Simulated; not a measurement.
TiOs (CsCl type, space group No. 221) at seven volumes, plane-wave PAW PBE, scaled uniformly. One row is withheld.

```tsv
V (Å³/atom)	P (GPa)
13.479	28.48
13.924	17.45
14.368	8.04
14.812	0.01
15.257	-6.84
15.701	-12.66
16.145	?
```

Fit the shown pressures and predict the withheld one.

P = (3/2)B₀(x^(7/2) − x^(5/2))[1 + (3/4)(B′ − 4)(x − 1)] with x = (V₀/V)^(2/3). Least squares on the six rows gives V₀ = 14.813 Å³/atom, B₀ = 247 GPa, B′ = 4.27. At V = 16.145, x = 0.9442 and P = -17.70 GPa. The run itself gave -17.60 GPa.

Space group Pm-3m (CsCl type). The workflow started from an entry of the Crystallography Open Database (COD). Whether it is the stable phase at ambient conditions was not checked. The cell was relaxed with PBE under the symmetry of its start; its stability against distortions is not shown here. No spin polarisation was allowed. Scalar-relativistic: spin–orbit coupling is off unless named, which matters more the heavier the elements.

Potentials: the later of the program's two PAW sets.
